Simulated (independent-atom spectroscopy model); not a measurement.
## P₂Pd: core-loss edges

Material: P₂Pd, density 5.538 g/cm³ (from a DFT-relaxed cell). Calculated core-loss signals from Born partial cross sections, each subshell integrated from its own tabulated edge; fine structure, white lines and giant resonances are missing. The tabulated P 2p energy lies about 5 eV above that of elemental phosphorus, near the values of phosphates. Listed are K, p, d and f edges from 35 to 3200 eV; where a pair is split by more than 0.35 of the window only the lower edge is given, and overlap of windows is ignored.

Input settings:

```yaml
task: "eels"
elements: ["P", "Pd"]
counts: [2, 1]
density: 5.538   # g/cm^3
beam_energy: 300   # keV
collection_angle: 20   # mrad
window: 50   # eV
```

Conditions: 300 keV beam, collection semi-angle 20 mrad, window 50 eV.

| edge (eV) | assignment | relative intensity | cross section (b) |
| --- | --- | --- | --- |
| 51 | Pd N2,3 | 84.7 | 62400 |
| 135 | P L2,3 | 100.0 | 36800 |
| 335 | Pd M4,5 | 5.0 | 3650 |
| 532 | Pd M3 | 1.0 | 733 |
| 2146 | P K | 0.092 | 33.8 |
| 3173 | Pd L3 | 0.034 | 25.0 |
